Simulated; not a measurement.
According to PBEsol in a plane-wave PAW code, Al₂ZnTe₄ in the tetragonal phase (I-4; Al on 2d, Al on 2b, Zn on 2a, Te on 8g) relaxes to a = 5.962 Å, c = 11.776 Å. Al on 2d has 4 nearest neighbours from 2.63 Å (tetrahedral); Al on 2b has 4 nearest neighbours from 2.63 Å (tetrahedral); Zn has 4 nearest neighbours from 2.64 Å (tetrahedral); Te has 3 nearest neighbours from 2.63 Å (trigonal pyramidal). Its formation energy from the elements is -0.41 eV/atom, with no fitted shifts.

The Kohn–Sham gap is 1.56 eV (indirect). The valence maximum lies at Γ and the conduction minimum at M. The screened hybrid HSE06 puts the gap at 2.32 eV. Gap from PBEsol with spin–orbit coupling: 1.29 eV. Electrons at the band edge weigh 0.22, 0.40, 0.40 mₑ (principal values).

An equation-of-state fit gives a bulk modulus of 34.4 GPa.

The workflow started from a Materials Project entry (that database holds measured and hypothetical structures alike); the Crystallography Open Database files this formula in space group No. 82, but the cells were not matched. Whether it is the stable phase at ambient conditions was not checked. The cell was relaxed with PBEsol under the symmetry of its start; its stability against distortions is not shown here. The references are the lowest solids computed at this level, not always the standard phases. Scalar-relativistic: spin–orbit coupling is off unless named, which matters more the heavier the elements.

Potentials: the later of the program's two PAW sets.
